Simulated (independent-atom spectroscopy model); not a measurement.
## CsTbCdTe₃: electron backscattering and penetration

Material: CsTbCdTe₃, density 5.883 g/cm³ (from a cell in the Crystallography Open Database). Monte Carlo simulation with 6000 electron tracks, free-atom Dirac elastic cross sections and the Joy-Luo stopping power; no straggling, secondaries or channelling.

Beam tilt 45° from the normal.

| beam (keV) | backscatter coefficient | mean exit energy / beam energy | depth holding 99 % of tracks (nm) | median deposition depth (nm) | radius holding 90 % of exits (nm) |
| --- | --- | --- | --- | --- | --- |
| 7 | 0.50 | 0.76 | 310 | 81 | 170 |
| 20 | 0.52 | 0.79 | 1600 | 440 | 890 |
| 50 | 0.52 | 0.80 | 7100 | 1900 | 3900 |

Run: 2.3 s of CPU time on 1 thread of Intel(R) Xeon(R) Processor @ 2.60GHz (shared host), peak memory 0.87 GiB.
